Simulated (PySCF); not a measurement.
## CdI (SMILES [Cd][I], multiplicity 2): values from several kinds of calculation

**Molecular properties.** Dipole moment: 3.08 D (B3LYP/def2-TZVPD, PySCF) [1]. Dipole moment: 3.38 D (M06-2X/def2-TZVPD, PySCF) [1]. Dipole moment: 2.86 D (PBE/def2-TZVPD, PySCF) [1]. Mean static polarisability: 83.6 bohr³ (B3LYP/def2-TZVPD, PySCF) [1]. Mean static polarisability: 84.9 bohr³ (M06-2X/def2-TZVPD, PySCF) [1]. Mean static polarisability: 84.0 bohr³ (PBE/def2-TZVPD, PySCF) [1].

[1] gas phase, geometry B3LYP-D3(BJ)/def2-TZVP.

Each value carries the errors of the level beside it; levels differ from row to row.
